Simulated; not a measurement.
CmC (WC-type structure)

Computed with an electronic-structure code (plane waves, PAW, 500 eV cutoff): r²SCAN, scalar-relativistic, collinear spin, Γ-centred 12×12×10 mesh, 0.05 eV Gaussian smearing; PAW files: the program's generated set soft_2.

```
CELL_PARAMETERS angstrom
3.48345 0.00000 0.00000
-1.74172 3.01676 0.00000
0.00000 0.00000 3.18179
ATOMIC_POSITIONS crystal
Cm 0.00000 0.00000 0.00000
C 0.66667 0.33333 0.50000
```

The start was a prototype's sites filled with these elements, not a measured cell.

Magnetic state: ferromagnetic, site spin moments Cm 6.36; C -0.75 μB.

The run above is the reference. The same cell was run again with other input settings; several of them aren't fit for production, so the rows show the settings' effect and aren't properties of the material.

```tsv
keys changed	outcome	ΔE (meV/atom)	P (GPa)	gap on the mesh (eV)	cell moment (μB)	largest force component (eV/Å)	SCF iterations	rough core-seconds	new warnings
none (reference)	converged	0.0	0.0	metal	6.02	0.000	–	–	–
hamiltonian.pseudopotentials: {"kind": "paw", "source": "jth"}	refused	–	–	–	–	–	0	0.1	–
scf.algorithm: "density_mixing"; scf.eigensolver.kind: "davidson"	converged	0.0	0.0	metal	6.02	0.000	17	70	given moment on shells
scf.mixing.algorithm: "anderson"; scf.mixing.beta: 0.1; scf.initial_density.chi_scale: 0.1; accuracy: "high"	converged	0.0	0.0	metal	6.02	0.000	40	120	given moment on shells
```

ΔE is the energy with the smearing extrapolated to zero. It is left out where the change alters the Hamiltonian or the spin treatment. The varied runs start from atomic densities (corrected by the program's trained start where that serves), with the default search for lower states unless a row changes it, while the reference went on from a saved state, so a magnet may end in another state whatever the setting.

Problem. What happens with these changes: hamiltonian.hubbard: {"sites": [{"species": "Cm", "l": "f", "u_eff": 1.0}], "double_counting": "fll"}; scf.initial_density.chi_scale: 0.0?

Solution. outcome converged, P (GPa) 1.9, gap on the mesh (eV) metal, cell moment (μB) 6.02, largest force component (eV/Å) 0.000, SCF iterations 14, rough core-seconds 50, new warnings filled band counts differ across k points; given moment on shells.

Problem. What happens with these changes: scf.occupations.method: "gaussian" → "fermi_dirac"; scf.occupations.width: 0.05 → 0.2; basis.ecutwfc: 500 → "300 eV"?

Solution. outcome converged, ΔE (meV/atom) 252.2, P (GPa) 0.2, gap on the mesh (eV) metal, cell moment (μB) 6.08, largest force component (eV/Å) 0.000, SCF iterations 16, rough core-seconds 40, new warnings cutoff below recommended; given moment on shells.

1 further run (cut off, refused for memory, with changed atoms or starts, or in doubt) is left out.

Of the reference: Without a U the 5f levels of Cm lie too near the Fermi level, so their share of the states there, and what hangs on it, is overstated. These numbers lack spin–orbit coupling. The run wasn't fully tested for a lower electronic state. Site moments are of spin, integrated over atomic spheres.
